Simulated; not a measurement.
Gd₂In:
```
CELL_PARAMETERS angstrom
      5.43906     0.00000     0.00000
     -2.71953     4.71037     0.00000
      0.00000     0.00000     6.76118
ATOMIC_POSITIONS crystal
  Gd 0.33333 0.66667 0.75000
  Gd 0.66667 0.33333 0.25000
  Gd 0.00000 0.00000 0.00000
  Gd 0.00000 0.00000 0.50000
  In 0.66667 0.33333 0.75000
  In 0.33333 0.66667 0.25000
```
The run started spin-polarised and ended ferromagnetic.

Relaxed with r²SCAN. Special points in fractions of this cell's reciprocal vectors: Γ (0.000, 0.000, 0.000); M (0.500, 0.000, 0.000); K (0.333, 0.333, 0.000); A (0.000, 0.000, 0.500); L (0.500, 0.000, 0.500); H (0.333, 0.333, 0.500).

Q: List the band energies nearest the Fermi level at these points for plane-wave PAW r²SCAN.

A: In eV from the Fermi level; about four levels below and three above (degenerate sets whole), none deeper than 8.9 eV; points with the same levels are listed once.

```tsv
k	below	above
Γ ↑	-0.64 -0.64 -0.42 -0.42	2.03 2.29 2.29
M ↑	-0.92 -0.82 -0.37 -0.03	0.37 0.46 1.10
K ↑	-1.00 -0.81 -0.81 -0.10	0.27 0.27 0.37
A ↑	-0.29 -0.29 -0.29 -0.29	0.99 0.99 3.29 3.29 3.29 3.29
L ↑	-0.19 -0.19 -0.04 -0.04	1.13 1.13 1.86 1.86
H ↑	-2.22 -2.22 -0.90 -0.90	0.10 0.10 0.21 0.21
Γ ↓	-1.65 -1.64 -1.64 -0.21 -0.21	0.27 0.73 0.73
M ↓	-0.45 -0.37 -0.35 -0.16	0.18 1.33 1.46
K ↓	-1.42 -1.42 -0.33 -0.33	0.30 0.84 0.91
A ↓	-1.16 -1.16 -1.16 -1.16 -0.97 -0.97	1.38 1.38 1.38 1.38
L ↓	-0.51 -0.51 -0.36 -0.36	1.20 1.20 1.32 1.32
H ↓	-1.08 -1.08 -0.57 -0.57	1.39 1.39 1.46 1.46
```

Space group P6_3/mmc. The workflow started from a Materials Project entry (that database holds measured and hypothetical structures alike); the Crystallography Open Database files this formula in space group No. 194, but the cells were not matched. Whether it is the stable phase at ambient conditions was not checked. The cell was relaxed with r²SCAN under the symmetry of its start; whether a distortion lowers the energy is not shown. The final state is ferromagnetic, chosen from 3 collinear starts compared on coarse meshes (ties went to the first, and starts can fall back to one state), not a proven ground state. The 4f shell is in the valence, and the state reached may lie above the lowest one. Other orbital occupations within this spin state were not tried. No Hubbard U is applied. Spin–orbit coupling is left out wherever it is not named.

Potentials: the later of the program's two PAW sets.
